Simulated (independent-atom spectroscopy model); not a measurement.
Electron backscattering and penetration of SrPd₅

Material: SrPd₅, density 9.189 g/cm³ (from a cell in the Crystallography Open Database). Simulated by single-scattering Monte Carlo in a thick homogeneous target (6000 tracks per energy, so values carry statistical noise): Dirac partial-wave elastic cross sections of free atoms and continuous slowing down by the Joy-Luo formula, without straggling or secondary electrons. Tracks are followed down to 3 % of the beam energy or 100 eV, whichever is larger.

Input settings:

```yaml
task: "sem"
elements: ["Sr", "Pd"]
counts: [1, 5]
density: 9.189   # g/cm^3
beam_energy: [2, 7, 10]   # keV
tilt: 60   # deg
```

Beam tilt 60° from the normal.

```
beam (keV)  backscatter coefficient  mean exit energy / beam energy  depth holding 99 % of tracks (nm)  median deposition depth (nm)  radius holding 90 % of exits (nm)
         2                     0.53                            0.74                                 29                           6.1                                 17
         7                     0.55                            0.79                                180                            43                                100
        10                     0.57                            0.79                                310                            76                                190
```

Run: 0.31 s of CPU time on 1 thread of Intel(R) Xeon(R) Processor @ 2.60GHz (shared host), peak memory 0.87 GiB.
